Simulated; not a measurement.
## MgO, first-principles data

MgO:
```xyz
8
Lattice="5.5107 0.0000 0.0000 0.0000 5.5107 0.0000 0.0000 0.0000 3.2764" Properties=species:S:1:pos:R:3 pbc="T T T"
Mg     1.7663     3.7444     0.0000
Mg     3.7444     1.7663     0.0000
Mg     4.5217     4.5217     1.6382
Mg     0.9890     0.9890     1.6382
O      1.7445     1.7445     0.0000
O      3.7662     3.7662     0.0000
O      1.0109     4.4999     1.6382
O      4.4999     1.0109     1.6382
```

Space group P4_2/mnm (No. 136); conventional cell a = b = 5.5107 Å, c = 3.2764 Å, α = β = γ = 90.00°.

Method: DFT-PBEsol with PAW potentials. Geometry: relaxed at this level of theory. Other levels are named where they apply.

**Cell and energy**

```
Quantity                                                      Result
-----------------------------------------------------  -------------
Volume per atom                                             12.44 Å³
Density                                                   2.69 g/cm³
Formation energy from the elements (no fitted shifts)  -2.59 eV/atom
```

**Electronic structure**

```
Property                                                       Result
----------------------------  ---------------------------------------
Band gap                        3.36 eV (smallest direct gap 3.37 eV)
Valence-band maximum          on the M–Γ line, 83 % of the way from M
Conduction-band minimum                                          at Γ
Electron effective mass        0.34, 0.34, 0.36 mₑ (principal values)
HSE06 gap on the PBEsol cell                                  5.07 eV
```

**Mechanics**

```
Quantity                                                                                                    Result
--------------------------------------------  --------------------------------------------------------------------
Bulk modulus (Birch–Murnaghan fit)                                                                         104 GPa
Pressure derivative B′                                                                                         1.7
Elastic constants (relaxed ions, GPa)         C11 = 122, C12 = 96.0, C13 = 95.8, C33 = 205, C44 = 44.4, C66 = 67.1
Mechanical stability                                                        stable (all eigenvalues of C positive)
Hill bulk and shear moduli                                                                        111 and 36.3 GPa
Young's modulus                                                                                           98.1 GPa
Poisson's ratio                                                                                               0.35
Debye temperature from the elastic constants                                                                 531 K
```

**Dielectric response**

```
Item                                                                         Result
--------------------------------------------------------  -------------------------
Electronic dielectric constant ε∞ (DFPT)                  3.01 (xx = yy), 2.96 (zz)
Static dielectric constant ε0 (ions relaxed, cell fixed)  6.13 (xx = yy), 5.08 (zz)
Born charges (a third of the trace)                             Mg +1.80, O -1.80 e
```

**Phonons**

```
Property                                                                  Result
--------------------------------------------------  ----------------------------
Highest zone-centre frequency (without LO–TO term)                      74.7 meV
Zone-centre stability                                     no imaginary mode at Γ
Dynamical stability on the path                     stable (no imaginary branch)
Zero-point energy                                                  73.3 meV/atom
Vibrational entropy at 300 K                             15.5 J/(K·mol of atoms)
```

The start of the workflow was typed in or built on a structure type; neither database checked (COD, Materials Project) lists it. It is not the phase usual at ambient conditions (space group No. 225). Symmetry was held in the PBEsol relaxation. The references are the lowest solids computed at this level, not always the standard phases (solids in place of the gases).

Potentials: the earlier of the program's two PAW sets. The files were generated under PBE; for other functionals the program regenerates the frozen cores, and for LDA and PBEsol the local potential too.
